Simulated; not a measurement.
At an interface, oxygen moves towards the element that binds it most strongly. Formation energy per oxygen atom ranks the binary oxides, and the reference for it cancels in every difference.

The reference row is α-quartz SiO2. Reaction per O atom: the row's oxide plus the reference's other element gives the reference oxide plus the row's element.

Computed with a plane-wave PAW program. ΔH_f: r²SCAN, 0 K, against the elements in the same set-up, no fitted corrections; the partner's electronegativity: pymatgen's element table.

Runs started from generated or typed cells of the structure named: IrO2; sapphire. No claim is made that these are known or stable phases: SiO2 (I-42d, tI12); Nb2O5 (C2/m, mS14). Spin–orbit coupling is left out unless named. ΔH_f counts from the lowest computed solid of each element, oxygen or nitrogen as a molecular crystal: Al (Fm-3m), Ir (Fm-3m), Nb (Im-3m), O (C2/m, antiferromagnetic), Si (Fd-3m).

```csv
crystal,ΔH_f (eV/atom),atoms per O,electronegativity of the partner (Pauling)
IrO2 (rutile),−0.921,1.500,2.20
sapphire (α-Al2O3),−3.285,1.667,1.61
"SiO2 (I-42d, tI12)",−2.989,1.500,1.90
"α-quartz SiO2, reference",−2.994,1.500,1.90
"Nb2O5 (C2/m, mS14)",−2.852,1.400,1.60
```

Definitions used: energy per O = ΔH_f × atoms per O; reaction energy = reference − row (positive: the row is not reduced).

Question: Work out energy per O and reaction energy for sapphire.

Answer: 
1. energy per O: −3.285 × 1.667 = −5.476 eV
2. reaction energy: (−4.491) − (−5.476) = 0.99 eV

Question: Which order results for reaction energy (most stable first)?

Answer: The same steps for every row:

```csv
crystal,energy per O (eV),reaction energy (eV)
IrO2 (rutile),−1.382,−3.11
sapphire (α-Al2O3),−5.476,0.99
"SiO2 (I-42d, tI12)",−4.484,−0.01
"α-quartz SiO2, reference",−4.491,0.00
"Nb2O5 (C2/m, mS14)",−3.993,−0.50
```

By reaction energy (most stable first): sapphire (0.99 ± 0.071), α-quartz SiO2 (0.00 ± 0.065) ≈ SiO2 (I-42d, tI12) (−0.01 ± 0.065), Nb2O5 (C2/m, mS14) (−0.50 ± 0.061), IrO2 (−3.11 ± 0.065). The ± follows from allowances picked for this note (ΔH_f 0.04 eV/atom, 0.025 eV on the figure itself), carried to first order and added in quadrature, each row's own inputs moving alone; ≈ joins neighbours closer than their two ± added in quadrature. 1 of the 4 others clearly beat the reference on this figure.

Not reduced by the reference's element: sapphire (the elements of such rows can in turn scavenge oxygen from α-quartz SiO2). Reduced: IrO2, Nb2O5 (C2/m, mS14).

Lower oxides of the row's element, ternary and intermetallic products and entropy are ignored and can undo a positive result. Uncorrected formation energies carry the functional's error for the molecule, which cancels in the reaction energy. Phases over 50 meV/atom above the lowest one at hand were not drawn (by r²SCAN where it compared them, else by the largest value; a layered or molecular lowest phase counts only with a dispersion term); other phases could lie lower still. Rows were sampled with a lean to familiar crystals, related or not, whatever their agreement with measurement; tables with many equal figures were not kept. Limits of the draw: ΔH_f under −0.1 eV/atom; for ΔH_f, runs without a dispersion term, no Mn, and elements whose lowest cell is their usual one. As a rule kept out of such tables: 4f compounds, open-shell compounds run without a Hubbard term, cells found unstable in the tests at hand, cells close to a higher symmetry, and runs set to a pressure or over 12 % in volume from the crystal's fullest run.
